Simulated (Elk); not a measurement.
An Elk run on NiRh with settings drawn from a wide range, so not all are converged; totals and levels move with the basis, and no second program has checked them. All numbers below come from Elk 11.2.3 with local patches, DFT, Wu-Cohen GGA, all-electron APW+lo, Dirac cores, scalar-relativistic bands with second-variational spin-orbit coupling. Elk's input is in atomic units.

Command: `OMP_NUM_THREADS=1 elk` The run took 0.01 s on 1 thread of Intel(R) Xeon(R) Platinum 8488C (Sapphire Rapids), on a shared host, peak memory 0.03 GiB.

```
tasks
  0
  110
  115

xctype
  26

rgkmax
  9

gmaxvr
  14

lmaxapw
  6

lmaxo
  6

lmaxi
  4

nrmtscf
  2.5

nempty
  4

epspot
  1e-07

epsengy
  1e-05

maxscl
  100

swidth
  0.0005

stype
  3

lradstp
  4

mixtype
  3

hmaxvr
  4

tforce
  .false.

lorbcnd
  .true.

spinorb
  .true.

sppath
  './'

avec
  2.48334265523 1.43375855050 7.76999902865
  -2.48334265523 1.43375855050 7.76999902865
  0.00000000000 -2.86751710097 7.76999902865

atoms
  2
  'Ni.in'
  1
  0.000000000000 0.000000000000 0.000000000000   0.000 0.000 0.000
  'Rh.in'
  1
  0.500000000000 0.500000000000 0.500000000000   0.000 0.000 0.000

ngridk
  8 8 8
```

Muffin-tin radii in the species files: Rh 2.28, Ni 2.11 bohr.

The cell is the one relaxed in the Materials Project (mp-1220054), not relaxed further here; entries there can be hypothetical.

Question: What does the run give?

Answer: It refused before any iteration.
```
Error(init0): requested spin-polarised run with spin-unpolarised
 exchange-correlation functional
```
